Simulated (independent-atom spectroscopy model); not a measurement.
## Li₂MnSnO₄: ion backscattering

Material: Li₂MnSnO₄, density 4.81 g/cm³ (from a DFT-relaxed cell). Calculated for a thin film: kinematic factor at the mean atomic weight, Rutherford cross section in the laboratory frame with L'Ecuyer screening, area = atoms × cross section. Energy loss, isotope splitting and nuclear resonances are left out, resolution is ideal, and atoms about as light as the ion give no peak.

Input settings:

```yaml
task: "rbs"
elements: ["Li", "Mn", "Sn", "O"]
counts: [2, 1, 1, 4]
density: 4.81   # g/cm^3
ion: "He"
ion_energy: 1.5   # MeV
scattering_angle: 120   # deg
```

Conditions: 1.5 MeV ⁴He ions, scattering angle 120°.

```
energy (keV)  assignment  relative intensity  kinematic factor  cross section (b/sr)
         202          Li                0.45            0.1344                0.0228
         695           O                 9.6            0.4635                 0.243
        1205          Mn                25.1            0.8033                  2.53
        1356          Sn               100.0            0.9038                  10.1
```

Question: How do the shares of the listed intensity compare with the atomic fractions?

Answer: Sn: 74.0 % of the intensity, 12.5 % of the atoms; Mn: 18.5 % of the intensity, 12.5 % of the atoms; O: 7.1 % of the intensity, 50.0 % of the atoms; Li: 0.3 % of the intensity, 25.0 % of the atoms. The Rutherford cross section grows roughly as Z².
